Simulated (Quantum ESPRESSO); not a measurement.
```
WSe2
1.0
    3.33669     0.00000     0.00000
   -1.66835     2.83300     0.00000
    0.00000     0.00000    16.30000
Se W
2 1
Direct
  0.99951   0.99903   0.89812
  0.99951   0.99903   0.10188
  0.33430   0.66861   0.00000
```

The PBEsol cell relaxed from Materials Project entry mp-1821 was given a uniaxial strain of +2 % along x, the other axes held, and the atoms were relaxed again, with the Coulomb interaction truncated along z.

**Question.** What does PBE (stringent potentials; Quantum ESPRESSO, PseudoDojo norm-conserving, 104 Ry, no spin-orbit coupling) give for the electronic structure near the Fermi level?

**Answer.** The PBE gap is direct, 1.56 eV at X. The valence-band maximum lies 5.09 eV below the vacuum level. Spin-orbit coupling is left out, which matters for elements this heavy: edges can move by tenths of an eV.

Letters of k points follow the standard setting of the lattice, whose axes may be ordered differently from the printed cell.
